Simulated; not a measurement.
**ZrRh3: what symmetry allows forces and stress to be**

```xyz
4
Lattice="3.8086 -0.2352 0.2352 -0.2352 4.0861 -0.0150 0.2352 -0.0150 4.0861" Properties=species:S:1:pos:R:3 pbc="T T T"
Zr    0.0000   -0.0415   -0.0415
Rh    0.0000    2.0380    2.0380
Rh    2.0716   -0.0768    2.1515
Rh    1.7370    1.9163    0.1584
```

Level of theory: DFT PBE, scalar-relativistic, plane waves, PAW.

Plane waves to 420 eV, a k mesh through Γ of 10×10×10 on the computed 4-atom cell and Gaussian smearing (0.10 eV); no spin polarisation.

This distorted cell has space group C2, with 2 operations.

Without a calculation: in which directions can each atom feel a force?

A force must be left unchanged by every operation that keeps its atom in place, so it lies in the space that those operations leave fixed. Atoms that the group maps onto each other feel forces of one size.
```tsv
atom	site symmetry	operations at the site	equivalent to atom	allowed force (Cartesian)
Zr1	2	2	1	along (0.00, 0.71, 0.71)
Rh2	2	2	2	along (0.00, 0.71, 0.71)
Rh3	1	1	3	any direction
Rh4	1	1	3	any direction
```

That leaves 5 independent force components of 12, tied by 1 condition that the forces sum to zero, so 4 remain. A relaxation in this cell that keeps the symmetry moves the atoms in these directions alone.

And the stress tensor?

It must be invariant under the point group, which leaves 4 independent components: yy = zz. Further linear relations between components hold in this frame.

Do the computed values obey this?

Yes. Forces (eV/Å):
```
Zr1  0.000 -0.010 -0.010
Rh2  0.000  0.373  0.373
Rh3 -0.628 -0.564  0.201
Rh4  0.628  0.201 -0.564
```

Stress (GPa, compression positive, xx yy zz yz xz xy): 9.89 -1.17 -1.17 1.82 -15.58 15.58. The program imposes the same operations on density, forces and stress, so this confirms the analysis and is no independent test of the calculation.

The PBE single point behind this (4 atoms in its input) needed 78 s of wall time on one thread (processor not recorded). The program was a development build.
